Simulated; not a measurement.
Consider the following.

Fe3Ge2:
```
CELL_PARAMETERS angstrom
      4.00137     0.00000     0.00000
     -2.00069     3.46529     0.00000
      0.00000     0.00000     4.95292
ATOMIC_POSITIONS crystal
  Fe 0.00000 0.00000 0.74321
  Fe 0.00000 0.00000 0.25679
  Fe 0.66667 0.33333 0.00000
  Ge 0.66667 0.33333 0.50000
  Ge 0.33333 0.66667 0.00000
```
The run is spin-polarised, in the one order tried: ferromagnetic.

This is the r²SCAN-relaxed structure.

All from r²SCAN (plane waves, PAW), unless another level is named. Give the Bader charges.

Fe -0.07 to +0.31, Ge -0.31 to -0.23 e.

Space group P-6m2. The first step of the workflow began from a Materials Project structure, measured or hypothetical; the Crystallography Open Database copy checked does not list it. Whether it is the stable phase at ambient conditions was not checked. The cell was relaxed with r²SCAN under the symmetry of its start; its stability against distortions is not shown here. Spin order of the final state: ferromagnetic, the only order run, not a proven ground state. Other orbital occupations within this spin state were not tried. For itinerant 3d metals, meta-GGAs of the SCAN family and hybrids are commonly reported to give too large moments.

Potentials: the later of the program's two PAW sets.
